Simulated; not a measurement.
Ba2LaNbO6, vacancy hop by nudged elastic band

Input:

```yaml
crystal:
  lattice:
    - [3.056311, 3.05586, 4.316327]
    - [6.112622, -6.11172, 8.632654]
    - [3.108746, 3.05586, -4.316327]
  atoms:
    - { symbol: O, position: [0.27848125, 0.29324306, 0.31216511] }
    - { symbol: O, position: [0.72040032, 0.20948457, 0.69799186] }
    - { symbol: Nb, position: [0.50357608, 0.2480896, -0.00401169] }
    - { symbol: La, position: [0.00328816, 0.24825193, 0.50071743] }
    - { symbol: Ba, position: [0.75491987, 0.49283571, 0.24207812] }
    - { symbol: Ba, position: [0.24739909, 0.00393578, 0.75951208] }
    - { symbol: O, position: [0.27304333, 0.48466163, 0.19312412] }
    - { symbol: O, position: [0.22818821, 0.26912219, 0.81417892] }
    - { symbol: O, position: [0.72891164, 0.01756066, 0.80867199] }
    - { symbol: O, position: [0.77668111, 0.22898001, 0.18428764] }
    - { symbol: O, position: [0.27545575, 0.79314993, 0.30641385] }
    - { symbol: Nb, position: [0.50048575, 0.75155205, 0.00493521] }
    - { symbol: La, position: [-0.00343498, 0.75562886, 0.50630515] }
    - { symbol: Ba, position: [0.75093524, 0.99573685, 0.23931812] }
    - { symbol: Ba, position: [0.2466486, 0.50279757, 0.75751357] }
    - { symbol: O, position: [0.27490834, 0.98124371, 0.19423566] }
    - { symbol: O, position: [0.22023838, 0.77285153, 0.8112784] }
    - { symbol: O, position: [0.72324375, 0.52308236, 0.81163824] }
    - { symbol: O, position: [0.77180749, 0.7302351, 0.19304817] }
kpoints:
  mp_grid: { grid: [3, 2, 3] }
magnetization:
  spin_polarized: false
scf:
  occupations: { method: gaussian, width: 0.1 }
hamiltonian:
  pseudopotentials: { kind: paw }
  xc: pbe
basis:
  ecutwfc: 420
neb:
  images: 3
  relax_end_points: true
  climbing: true
  f_tol: 0.1
  max_iterations: 40
  order_check: false
  final_atoms:
    - { symbol: O, position: [0.27848125, 0.29324306, 0.31216511] }
    - { symbol: O, position: [0.72040032, 0.20948457, 0.69799186] }
    - { symbol: Nb, position: [0.50357608, 0.2480896, -0.00401169] }
    - { symbol: La, position: [0.00328816, 0.24825193, 0.50071743] }
    - { symbol: Ba, position: [0.75491987, 0.49283571, 0.24207812] }
    - { symbol: Ba, position: [0.24739909, 0.00393578, 0.75951208] }
    - { symbol: O, position: [0.27304333, 0.48466163, 0.19312412] }
    - { symbol: O, position: [0.22818821, 0.26912219, 0.81417892] }
    - { symbol: O, position: [0.72891164, 0.01756066, 0.80867199] }
    - { symbol: O, position: [0.77668111, 0.22898001, 0.18428764] }
    - { symbol: O, position: [0.27545575, 0.79314993, 0.30641385] }
    - { symbol: Nb, position: [0.50048575, 0.75155205, 0.00493521] }
    - { symbol: La, position: [-0.00343498, 0.75562886, 0.50630515] }
    - { symbol: Ba, position: [0.75093524, 0.99573685, 0.23931812] }
    - { symbol: Ba, position: [0.2466486, 0.50279757, 0.75751357] }
    - { symbol: O, position: [0.27490834, 0.98124371, 0.19423566] }
    - { symbol: O, position: [0.22023838, 0.77285153, 0.8112784] }
    - { symbol: O, position: [0.72324375, 0.52308236, 0.81163824] }
    - { symbol: O, position: [0.71992345, 0.70933754, -0.30102109] }
```

Run with:

```bash
dft run input.yaml --threads 4 --pin off --max-ram 8192MiB --backend cpu --events-out ev --progress --plain --runs-dir out
```

Origin of the cell: a database entry, scaled a little.

The cell is 1×2×1 cells of Ba2LaNbO6 with one O taken out; atom 19 (O) hops into the empty site, 2.95 Å away before the end points are relaxed. All atoms were shaken by about 0.02 Å first.

Output (shortened):

```
Warning: neb: disabling space-group detection — the band's intermediate images generally break the endpoint symmetry, so no spatial operation reduces the k-mesh or symmetrises the density, ex […]
Pseudopotentials: kind: paw
Pseudopotential: O, paw, valence charge 6, recommended cutoff 420 eV (normal), O.paw
Pseudopotential: Nb, paw, valence charge 13, recommended cutoff 420 eV (normal), Nb.paw
Pseudopotential: La, paw, valence charge 11, recommended cutoff 420 eV (normal), La.paw
Pseudopotential: Ba, paw, valence charge 10, recommended cutoff 420 eV (normal), Ba.paw
Functional definition: PBE
  exchange = pbe_x(kappa = kappa, mu = beta*pi^2/3)
  correlation = pbe_c(beta = beta)
parallel-image band execution: 3 concurrent image workers
NEB image 0
Crystal: 19 atoms, lattice volume = 325.271 Å³
[… 12 lines left out …]
Initial density: superposition of atomic densities (neutral atoms: chi_scale 0, normalization atom), corrected by the library's trained network
Functional: x = pbe(κ = 0.804, μ = 0.219515), c = pbe(β = 0.066725)
SCF iter   1: F=—  HF=-51670.689593 eV  Δρ=5.67e-3  dr2=2.52e-1
SCF iter   2: F=—  HF=-51670.652517 eV  Δρ=2.89e-3  dr2=7.00e-2  defer=33
SCF iter   3: F=—  HF=-51670.637261 eV  Δρ=1.51e-3  dr2=7.06e-3  defer=33
[… 3 lines left out …]
SCF iter   7: F=—  HF=-51670.636165 eV  Δρ=1.80e-5  dr2=1.22e-6  defer=128
SCF iter   8: F=—  HF=-51670.636165 eV  Δρ=4.62e-6  dr2=1.00e-7
SCF iter   9: F=-51670.636165 eV  HF=-51670.636165 eV  Δρ=1.55e-6  dr2=9.27e-9
NEB iter   1: max|band force component| = 1.056e1 eV/Å  barrier→ = 2.9318 eV  barrier← = 2.8785 eV  Δτ_max = 0.2000 Å  (64 SCF iters)
NEB iter   2: max|band force component| = 3.295e0 eV/Å  barrier→ = 1.2189 eV  barrier← = 1.1656 eV  Δτ_max = 0.1947 Å  (36 SCF iters)
NEB iter   3: max|band force component| = 1.464e0 eV/Å  barrier→ = 0.8945 eV  barrier← = 0.8412 eV  Δτ_max = 0.1961 Å  (33 SCF iters)
NEB iter   4: max|band force component| = 6.121e-1 eV/Å  barrier→ = 0.7341 eV  barrier← = 0.6809 eV  Δτ_max = 0.1965 Å  (34 SCF iters)
NEB iter   5: max|band force component| = 6.394e-1 eV/Å  barrier→ = 0.6321 eV  barrier← = 0.5788 eV  Δτ_max = 0.1008 Å  (27 SCF iters)
NEB iter   6: max|band force component| = 3.630e-1 eV/Å  barrier→ = 0.6061 eV  barrier← = 0.5528 eV  CI = image 2  Δτ_max = 0.0434 Å  (29 SCF iters)
NEB iter   7: max|band force component| = 2.607e-1 eV/Å  barrier→ = 0.5839 eV  barrier← = 0.5307 eV  CI = image 2  Δτ_max = 0.0997 Å  (26 SCF iters)
NEB iter   8: max|band force component| = 2.726e-1 eV/Å  barrier→ = 0.5674 eV  barrier← = 0.5142 eV  CI = image 2  Δτ_max = 0.0295 Å  (26 SCF iters)
NEB iter   9: max|band force component| = 1.268e-1 eV/Å  barrier→ = 0.5566 eV  barrier← = 0.5034 eV  CI = image 2  Δτ_max = 0.0500 Å  (25 SCF iters)
NEB iter  10: max|band force component| = 1.012e-1 eV/Å  barrier→ = 0.5459 eV  barrier← = 0.4926 eV  CI = image 2  Δτ_max = 0.0366 Å  (25 SCF iters)
NEB iter  11: max|band force component| = 9.484e-2 eV/Å  barrier→ = 0.5414 eV  barrier← = 0.4881 eV  CI = image 2  Δτ_max = 0.0304 Å  (24 SCF iters)
NEB iter  12: max|band force component| = 9.982e-2 eV/Å  barrier→ = 0.5395 eV  barrier← = 0.4862 eV  CI = image 2  Δτ_max = 0.0152 Å  (8 SCF iters)
NEB iter  13: max|band force component| = 9.294e-2 eV/Å  barrier→ = 0.5374 eV  barrier← = 0.4841 eV  CI = image 2  Δτ_max = 0.0188 Å  (8 SCF iters)
NEB iter  14: max|band force component| = 1.098e-1 eV/Å  barrier→ = 0.5362 eV  barrier← = 0.4829 eV  CI = image 2  Δτ_max = 0.0304 Å  (8 SCF iters)
NEB iter  15: max|band force component| = 7.604e-2 eV/Å  barrier→ = 0.5348 eV  barrier← = 0.4815 eV  CI = image 2  Δτ_max = 0.0202 Å  (23 SCF iters)
NEB iter  16: max|band force component| = 7.855e-2 eV/Å  barrier→ = 0.5337 eV  barrier← = 0.4804 eV  CI = image 2  Δτ_max = 0.0177 Å  (8 SCF iters)
NEB iter  17: max|band force component| = 9.347e-2 eV/Å  barrier→ = 0.5328 eV  barrier← = 0.4796 eV  CI = image 2  Δτ_max = 0.0000 Å  (8 SCF iters)
--- NEB band (5 images, 17 band iterations, 412 SCF iterations, 215 more in tests of the images' electronic states and relaxations of end points) ---
  forward barrier  = 0.532834 eV
  backward barrier = 0.479552 eV
  lagrangian_above_aufbau_ev (what the smearing adds, to first order; not taken off the barriers): saddle image -0.014558 eV, end points -0.002160 and -0.001515 eV
  climbing image's point = of an order that was not read
  energies are F+E_penalty+E_count in eV, relative to image 0
  image     s (Å)  Δ vs image 0  max|band force component| (eV/Å)
      0    0.0000      0.000000                                 —
      1    1.0000      0.042314                          8.128e-2
  *   2    2.0202      0.532834                          3.691e-2
      3    3.0631      0.139942                          9.347e-2
      4    4.0782      0.053281                                 —
```

The converged band:

| image | path over all atoms (Å) | ΔF (eV) | O x | y | z (Å) |
| --- | --- | --- | --- | --- | --- |
| 0 | 0.00 | 0.000 | 7.66 | -1.66 | 9.01 |
| 1 | 1.00 | 0.042 | 7.41 | -1.72 | 9.29 |
| 2 | 2.02 | 0.533 | 7.03 | -2.06 | 10.00 |
| 3 | 3.06 | 0.140 | 6.32 | -2.49 | 10.48 |
| 4 | 4.08 | 0.053 | 5.82 | -2.86 | 10.62 |

Highest image (2), forces in eV/Å:

```xyz
19
Lattice="3.056 3.056 4.316 6.113 -6.112 8.633 3.109 3.056 -4.316" Properties=species:S:1:pos:R:3:forces:R:3 pbc="T T T" image=2
O     3.471   -0.140    2.315   -0.005    0.001   -0.005
O     5.889    3.107    1.944   -0.001   -0.001   -0.004
Nb    3.041   -0.027    4.256    0.017   -0.013    0.037
La    3.107    0.020    0.010    0.016    0.003   -0.023
Ba    5.999    0.025    6.417   -0.006   -0.006    0.005
Ba    3.062    2.919   -2.318    0.002   -0.012    0.010
O     4.335   -1.585    4.556   -0.008   -0.002   -0.012
O     4.622    1.785   -0.283   -0.009    0.004    0.006
O     4.890    4.577   -0.318   -0.008    0.017   -0.007
O     4.591    1.295    4.471   -0.012   -0.007   -0.007
O     6.379   -3.382    6.571    0.000    0.003    0.004
Nb    6.155   -3.040    8.649   -0.007   -0.008   -0.014
La    6.155   -3.046    4.330   -0.002   -0.018    0.010
Ba    9.235   -3.075   10.833    0.012    0.004   -0.012
Ba    6.189    0.126    2.264    0.005    0.008   -0.005
O     7.391   -4.577    8.959   -0.006   -0.003    0.003
O     7.615   -1.302    4.278    0.007    0.021    0.001
O     7.992    1.513    3.979    0.001    0.008    0.005
O     7.030   -2.064   10.003    0.006   -0.001    0.009
```

Barrier of this path: 0.53 eV forwards, 0.48 eV backwards, after 17 band iterations.

Caveats: no moments, though an odd count or open d shells may carry them; no spin-orbit coupling, though heavy elements are present; the k mesh is coarse if the cell is a metal; a small cell with a neutral vacancy and no spin, whose shape can make like sites unlike; the cell is held at a rescaled volume, and strain moves barriers; the hop was drawn among near neighbours and need not be the easiest path; few images and a loose tolerance, and neither the top nor the ends were tested for their order.

Time: 15 min on 4 threads of Arm Neoverse V1 (shared host), peak memory 2.1 GiB, from the program's own first density.
